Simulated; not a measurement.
YCuO$_{2}$ in space group R-3m (No. 166; Y on 3b, Cu on 3a, O on 6c) at seven volumes, DFT-PBE with PAW potentials, shape and atoms relaxed at each. One row is withheld.

| V (Å³/atom) | P (GPa) | gap on the k-mesh (eV) |
|---|---|---|
| 14.215 | 12.99 | 2.80 |
| 14.683 | 8.00 | 2.81 |
| 15.152 | 3.70 | 2.78 |
| 15.620 | 0.01 | 2.68 |
| 16.089 | -3.16 | 2.58 |
| 16.558 | ? | ? |
| 17.026 | -8.18 | 2.40 |

Task: Fit the shown pressures and predict the withheld one.

Result: P = (3/2)B₀(x^(7/2) − x^(5/2))[1 + (3/4)(B′ − 4)(x − 1)] with x = (V₀/V)^(2/3). Least squares on the six rows gives V₀ = 15.622 Å³/atom, B₀ = 113 GPa, B′ = 4.10. At V = 16.558, x = 0.9620 and P = -5.84 GPa. The run itself gave -5.86 GPa.

Task: Do the same for the gap.

Result: A parabola in y = ln(V/V₀) gives E_g = 2.69 + (-2.5)y + (-12)y² eV; at y = 0.0582 that is 2.51 eV. The run gave 2.49 eV.

The workflow started from a Materials Project entry (that database holds measured and hypothetical structures alike); the Crystallography Open Database copy checked does not list it. Whether it is the stable phase at ambient conditions was not checked. Symmetry was held in the PBE relaxation; its stability against distortions is not shown here. No spin polarisation was allowed. No Hubbard U is applied. Scalar-relativistic: spin–orbit coupling is off unless named, which matters more the heavier the elements.

Potentials: the later of the program's two PAW sets.
